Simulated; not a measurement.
An input:

Input:
```yaml
crystal:
  lattice:
    - [6.7125516411, 0.0, 0.0]
    - [-3.3562758205, 5.8132402454, 0.0]
    - [0.0, 0.0, 3.7322424314]
  atoms:
    - { symbol: Hf, position: [0.0, 0.4150040573, 0.5] }
    - { symbol: Hf, position: [0.4150040573, 0.0, 0.5] }
    - { symbol: Hf, position: [0.5849959427, 0.5849959427, 0.5] }
    - { symbol: Ge, position: [0.3333333333, 0.6666666667, 0.0] }
    - { symbol: Ge, position: [0.6666666667, 0.3333333333, 0.0] }
    - { symbol: Ge, position: [0.0, 0.0, 0.5] }
    - { symbol: Ru, position: [0.0, 0.7543454211, 0.0] }
    - { symbol: Ru, position: [0.7543454211, 0.0, 0.0] }
    - { symbol: Ru, position: [0.2456545789, 0.2456545789, 0.0] }
kpoints:
  mp_grid: { grid: [7, 7, 11] }
hamiltonian:
  xc: r2scan
  pseudopotentials: { kind: paw }
scf:
  occupations: { method: gaussian, width: 0.05 }
relax:
  f_tol: 0.01
  max_steps: 60
  cell: { stress_tol: 0.015 }
output: { eigenvalues: true }
```

Task: How many symmetry operations and irreducible k-points will the run report?

Result: 12 operations, 48 of 539 k-points.

Task: With a cutoff of 500 eV, how many plane waves at Γ?

Result: 3661.

It took very roughly 13 core-minutes on shared server cores.

Space group P-62m. The workflow started from a Materials Project entry (that database holds measured and hypothetical structures alike); the Crystallography Open Database copy checked does not list it. Whether it is the stable phase at ambient conditions was not checked. The r²SCAN relaxation kept the symmetry of its start; whether a distortion lowers the energy is not shown. No spin polarisation was allowed. Spin–orbit coupling is left out wherever it is not named.

Potentials: the later of the program's two PAW sets.

The program is a plane-wave DFT code.
